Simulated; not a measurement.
P2S3: Electric field gradients

The cell is a Materials Project structure (computed, not necessarily an observed phase), atoms as given.

```
CELL_PARAMETERS angstrom
6.77485 0.00000 0.00000
0.00000 10.80100 0.00000
-0.10987 0.00000 7.05515
ATOMIC_POSITIONS crystal
P 0.75385 0.11369 0.73074
P 0.24615 0.61369 0.26926
P 0.24615 0.88631 0.26926
P 0.75385 0.38631 0.73074
P 0.79173 0.25000 0.48987
P 0.20827 0.75000 0.51013
P 0.33072 0.25000 0.61117
P 0.66928 0.75000 0.38883
S 0.89163 0.54127 0.74710
S 0.10837 0.04127 0.25290
S 0.10837 0.45873 0.25290
S 0.89163 0.95873 0.74710
S 0.44448 0.09287 0.75280
S 0.55552 0.59287 0.24720
S 0.55552 0.90713 0.24720
S 0.44448 0.40713 0.75280
S 0.85089 0.25000 0.92889
S 0.14911 0.75000 0.07111
S 0.51718 0.25000 0.36551
S 0.48282 0.75000 0.63449
```

Atom numbers follow the list; atoms alike are taken as one site, whose name carries the number of the first.

Level of theory: DFT, r2SCAN, plane waves and PAW, scalar-relativistic, 500 eV cutoff, Γ-centred 4×3×4 k-points, Fermi–Dirac smearing 0.02 eV.

V_zz is the principal component of the electric field gradient with the largest magnitude, η = (V_xx − V_yy)/V_zz and C_Q = eQV_zz/h. Directions are in the Cartesian axes of the cell vectors above, for the atom listed; none is given where the gradient is under 0.02 or η is above 0.95.

Task: What field gradients does the calculation give at each kind of site?

Result: 

| site | first atom | first shell | V_zz (10²¹ V/m²) | η | direction of V_zz (x, y, z) |
| --- | --- | --- | --- | --- | --- |
| P1 | 1 | 3 S at 1.92–2.13 Å, 1 P at 2.27 Å | -5.75 | 0.41 | -0.38 0.83 -0.41 |
| P5 | 5 | 1 S at 2.04 Å, 2 P at 2.27 Å | -10.24 | 0.03 | 0.80 0.00 -0.60 |
| P7 | 7 | 3 S at 2.11–2.16 Å | -12.23 | 0.05 | 0.99 0.00 0.12 |
| S9 | 9 | 1 P at 1.92 Å | 18.33 | 0.07 | 0.49 0.87 0.04 |
| S13 | 13 | 2 P at 2.11–2.12 Å, angle 104° | -20.1 | 0.62 | 0.02 0.48 0.88 |
| S17 | 17 | 2 P at 2.13 Å, angle 88° | -18.64 | 0.65 | 0.88 0.00 -0.47 |
| S19 | 19 | 2 P at 2.04–2.16 Å, angle 101° | -19.32 | 0.81 | 0.00 1.00 0.00 |

The structure holds P–P bonds (2.27 Å). At S13 and S17 V_zz stands upright on the plane of its two bonds (within 4°) in each case. At S9 V_zz points along its bond to P (within 2°).

The run took 1.8 min of wall time (1.8 min of CPU time) and 1.9 GiB at its peak, on 1 thread of Intel Xeon 6975P-C (Granite Rapids) (x86_64; 16 cores open to the job, memory cap 2.5 GiB, no GPU), a shared host with a load of 1.1 a core.
